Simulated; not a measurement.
input.yaml

```yaml
crystal:
  lattice:
    - [-2.1231802645, 2.1231802645, 7.673451228]
    - [2.1231802645, -2.1231802645, 7.673451228]
    - [2.1231802645, 2.1231802645, -7.673451228]
  atoms:
    - { symbol: Cs, position: [0.010618058, 0.010618058, 0.0] }
    - { symbol: As, position: [0.347604816, 0.347604816, 0.0] }
    - { symbol: As, position: [0.6553660158, 0.6553660158, 0.0] }
    - { symbol: Ir, position: [0.7432055551, 0.2432055551, 0.5] }
    - { symbol: Ir, position: [0.2432055551, 0.7432055551, 0.5] }
basis:
  ecutwfc: 420
kpoints:
  mp_grid: { grid: [10, 10, 10] }
hamiltonian:
  xc: pbe
scf:
  occupations: { method: gaussian, width: 0.1 }
output:
  forces: true
  stress: true
  eigenvalues: true
```

Run as
```bash
dft run input.yaml --threads 1 --pin off --max-ram 1331MiB --backend cpu --events-out ev --progress --plain --runs-dir out
```

Level of theory: DFT PBE, scalar-relativistic, plane waves, PAW.

Abridged output:

```
Pseudopotentials: kind: paw
Pseudopotential: Cs, paw, valence charge 9, recommended cutoff 420 eV (normal)
Pseudopotential: As, paw, valence charge 15, recommended cutoff 420 eV (normal)
Pseudopotential: Ir, paw, valence charge 17, recommended cutoff 420 eV (normal)
Functional definition: PBE
Crystal: 5 atoms, lattice volume = 138.364 Å³
Basis set: ecut = 420 eV, 2673 PW (Γ), FFT grids on a1+a3, a2+a3, a3, exchange–correlation on 60×60×120 points (8 copies of the dense FFT grid, shifted against one another)
Bands: 44, of which v1, the nominal top of the filled ones, is band 37 counted from 1 (36 counted from 0)
Symmetry: 8 space group operations
Space group: I4mm (ITA 107), of the structure as read, at distance tolerance 5.2e-5 Å
k-points: 102 of 1000 (time reversal used)
Initial density: superposition of atomic densities (neutral atoms: chi_scale 0, normalization atom), corrected by the library's trained network
Initial wavefunctions: pseudopotential atomic-orbital guess
Functional: x = pbe(κ = 0.804, μ = 0.21951497), c = pbe(β = 0.06672455)
SCF iter   1: F=—  HF=-39255.180806 eV  |F-HF|=—  |Δ(HF+E_count)|=         —  Δρ=2.88e-3  dr2=1.98e-2  ethr=1.77e-3  ⟨swp⟩=6.5  Hψ=16974  notcnv=0
SCF iter   2: F=—  HF=-39255.183441 eV  |F-HF|=—  |Δ(HF+E_count)|=   2.63e-3  Δρ=1.66e-3  dr2=1.12e-2  ethr=2.71e-5  ⟨swp⟩=2.0  Hψ=7100  notcnv=0  defer=11
SCF iter   3: F=—  HF=-39255.181109 eV  |F-HF|=—  |Δ(HF+E_count)|=   2.33e-3  Δρ=3.73e-4  dr2=5.57e-4  ethr=1.54e-5  ⟨swp⟩=2.0  Hψ=5782  notcnv=0  defer=11
SCF iter   4: F=—  HF=-39255.181043 eV  |F-HF|=—  |Δ(HF+E_count)|=   6.61e-5  Δρ=9.17e-5  dr2=8.64e-6  ethr=7.63e-7  ⟨swp⟩=2.0  Hψ=6315  notcnv=0  defer=11
SCF iter   5: F=—  HF=-39255.181050 eV  |F-HF|=—  |Δ(HF+E_count)|=   7.06e-6  Δρ=2.47e-5  dr2=9.87e-7  ethr=1.18e-8  ⟨swp⟩=2.0  Hψ=6154  notcnv=0  defer=11
SCF iter   6: F=—  HF=-39255.181050 eV  |F-HF|=—  |Δ(HF+E_count)|=   5.82e-7  Δρ=7.66e-6  dr2=1.11e-7  ethr=1.35e-9  ⟨swp⟩=2.0  Hψ=7189  notcnv=0  defer=11
SCF iter   7: F=-39255.181050 eV  HF=-39255.181050 eV  |F-HF|=2.28e-9  |Δ(HF+E_count)|=   7.19e-8  Δρ=2.33e-6  dr2=1.23e-8  ethr=1.37e-10  ⟨swp⟩=8.9  Hψ=16734  notcnv=0
SCF 1 converged in 7 iterations: F = -39255.181050 eV  dr2 = 1.23e-8
SCF converged after 7 iterations
Free energy (F): -39255.181050 eV
Harris-Foulkes:  -39255.181050 eV  (|F-HF|=2.28e-9)
Internal energy: -39255.172365 eV  (E = F + TS)
E sigma→0 (E₀):  -39255.176708 eV
Entropy (-TS):   -0.008685 eV (-1.737 meV/atom)
Fermi energy:    10.494212 eV
--- Per-component energies (eV) ---
  E_band       = -1142.901701
  E_kinetic    = 1586.771910
  E_local      = -11412.024935  (includes V_loc(G=0)·N_el)
  E_nonlocal   = -1162.913257
  E_hartree    = 5373.950841
  E_xc         = -863.723406
  E_vxc        = -878.416499  (∫ρ·V_xc dr)
  E_paw        = -27186.082220  (= ΣΔE_a)
  E_vpaw       = -24.220262  (= ΣTr[D̂ρ^β])
  E_aug_tail   = 0.000140  (compensation charges beyond the density's cutoff)
  E_ewald      = -5591.151438
  E_smearing   = -0.008685  (= −TS)
--- Forces (eV/Å), atoms counted from 1 ---
  atom   1  Cs     0.00000000     0.00000000    -0.16064583
  atom   2  As     0.00000000     0.00000000    -2.78171543
  atom   3  As     0.00000000     0.00000000     1.05339024
  atom   4  Ir     0.00000000     0.00000000     0.94451234
  atom   5  Ir     0.00000000     0.00000000     0.94451234
--- Stress (GPa, compression-positive) ---
      -10.156478       0.000000       0.000000
        0.000000     -10.156478       0.000000
        0.000000       0.000000      -8.115495
  P = ⅓ Tr σ = -9.4762 GPa (-94.762 kbar)
--- Band table (eV; the first three rows and the last of 102) ---
  k-point 0: bands = ["-81.6643", "-81.6539", "-38.6864", "-38.6864", "-38.5470", "-38.5470", "-38.4258", "-38.3986", "-25.7250", "-25.7213", "-25.7109", "-25.7109", "-25.6994", "-25.6370", "-25.6281", "-25.6139", "-25.6139", "-25.5964", "-12.3455", "-1.9168", "-0.9367", "1.0209", "1.0560", "1.0560", "4.8681", "5.6269", "5.7725", "5.7725", "6.0568", "7.4351", "7.4351", "8.5563", "8.7331", "9.6115", "10.0712", "10.0712", "10.8759", "11.2620", "11.7260", "12.4605", "12.7722", "12.7722", "14.0969", "14.4197"]
  k-point 1: bands = ["-81.6638", "-81.6544", "-38.6884", "-38.6734", "-38.5604", "-38.5454", "-38.4244", "-38.3998", "-25.7250", "-25.7214", "-25.7110", "-25.7110", "-25.6993", "-25.6369", "-25.6281", "-25.6142", "-25.6142", "-25.5964", "-12.3353", "-1.8260", "-0.8944", "0.9898", "0.9939", "1.0132", "4.9681", "5.6466", "5.7272", "5.8679", "6.2469", "7.0954", "7.4053", "8.5815", "8.7336", "9.4001", "9.6036", "9.6915", "11.0087", "11.3972", "11.8158", "12.0441", "12.9527", "13.3410", "14.1922", "14.5752"]
  k-point 2: bands = ["-81.6625", "-81.6557", "-38.6942", "-38.6399", "-38.5948", "-38.5408", "-38.4209", "-38.4031", "-25.7248", "-25.7214", "-25.7112", "-25.7111", "-25.6992", "-25.6367", "-25.6280", "-25.6147", "-25.6147", "-25.5964", "-12.3087", "-1.5832", "-0.7877", "0.8375", "0.8661", "0.9818", "4.8379", "5.8822", "5.9481", "6.0280", "6.4744", "6.6625", "7.3041", "8.4300", "8.5883", "8.9642", "9.0454", "9.0787", "11.0654", "11.5111", "11.5215", "11.6989", "13.3785", "14.2157", "14.4912", "14.5311"]
  k-point 101: bands = ["-81.6643", "-81.6539", "-38.6864", "-38.6864", "-38.5470", "-38.5470", "-38.4258", "-38.3986", "-25.7250", "-25.7213", "-25.7110", "-25.7110", "-25.6994", "-25.6370", "-25.6281", "-25.6140", "-25.6140", "-25.5964", "-12.3453", "-1.9815", "-0.8325", "0.9878", "1.0579", "1.0579", "5.1710", "5.2586", "5.7383", "5.7383", "6.0569", "7.4650", "7.4650", "8.5244", "9.0974", "9.6120", "10.0432", "10.1670", "10.1670", "10.8759", "12.6200", "12.6200", "12.7378", "13.2404", "13.7398", "14.9192"]
```

Self-consistency was reached.

Spin–orbit coupling is left out, which can shift energies with elements as heavy as these.

The PBE single point behind this (5 atoms in its input) took 62 s of wall time on one thread (processor not recorded). The program was a development build.
